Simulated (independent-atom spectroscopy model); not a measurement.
## Electron-excited X-ray lines of Li₄FeCu₃O₈

Material: Li₄FeCu₃O₈, density 4.625 g/cm³ (from a DFT-relaxed cell). Calculated thin-foil intensities (RBEB ionisation, xraylib yields and rates) for an ideal detector. Only a fixed set of main lines is modelled (Kα, Kβ; from Sc Lℓ, Lη, Lα, Lβ1-4,6,15, Lγ1-3; from Gd Mα and Mβ, which are rough), and Siegbahn partners within 80 eV are merged at their weighted mean. Lines under 0.5 % are left out.

Conditions: 200 keV beam, spectrum up to 20 keV.

Peaks as energy (keV) (assignment, relative intensity): 0.525 (O Kα1,2, 100.0), 0.615 (Fe Lℓ, 1.9), 0.628 (Fe Lη, 0.52), 0.704 (Fe Lα1,2, 18.2), 0.718 (Fe Lβ1, 5.2), 0.792 (Fe Lβ3,4, 1.0), 0.811 (Cu Lℓ, 4.5), 0.831 (Cu Lη, 1.1), 0.929 (Cu Lα1,2, 72.8), 0.949 (Cu Lβ1, 18.7), 1.022 (Cu Lβ3,4, 3.7), 6.400 (Fe Kα1,2, 24.7), 7.058 (Fe Kβ1,3, 3.3), 8.041 (Cu Kα1,2, 69.5), 8.905 (Cu Kβ1,3, 9.3).

Q: How do the shares of the listed intensity compare with the atomic fractions?

A: Cu: 53.7 % of the intensity, 18.8 % of the atoms; O: 29.9 % of the intensity, 50.0 % of the atoms; Fe: 16.4 % of the intensity, 6.2 % of the atoms. Ionisation cross sections and fluorescence yields differ from line to line. No peak is listed for Li (not excited, outside the range or under the cut).
